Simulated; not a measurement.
NbCuN₂:
```cif
data_CuN2Nb
_chemical_formula_sum 'Nb1 Cu1 N2'
_space_group_name_H-M_alt 'P 1'
_space_group_IT_number 1
_cell_length_a 6.04173
_cell_length_b 6.04173
_cell_length_c 6.04173
_cell_angle_alpha 29.940
_cell_angle_beta 29.940
_cell_angle_gamma 29.940
loop_
_space_group_symop_operation_xyz
  'x, y, z'
loop_
_atom_site_label
_atom_site_type_symbol
_atom_site_fract_x
_atom_site_fract_y
_atom_site_fract_z
_atom_site_occupancy
Nb1 Nb 0.50000 0.50000 0.50000 1
Cu1 Cu 0.00000 0.00000 0.00000 1
N1 N 0.10530 0.10530 0.10530 1
N2 N 0.89470 0.89470 0.89470 1
```

Relaxed with PBEsol.

### Question
Decompose the optical modes at the zone centre into irreducible representations, and say which are infrared and Raman allowed.

### Answer
Point group -3m: Γ_opt = A1g + 2A2u + Eg + 2Eu. Infrared: A2u, Eu. Raman: A1g, Eg.

### Question
Assign frequencies (DFPT, PBEsol (plane waves, PAW); without the LO–TO term).

### Answer
Eu 65, Eu 174, A2u 250, Eg 486, A2u 650, A1g 774 cm⁻¹.

Space group R-3m. The start of the workflow was typed in or built on a structure type; neither database checked (COD, Materials Project) lists it. Whether it is the stable phase at ambient conditions was not checked. Symmetry was held in the PBEsol relaxation; of distortions, only those at the zone centre were tested. The workflow began spin-polarised and lost its moments.

Potentials: the earlier of the program's two PAW sets. The files were generated under PBE; for other functionals the program regenerates the frozen cores, and for LDA and PBEsol the local potential too.
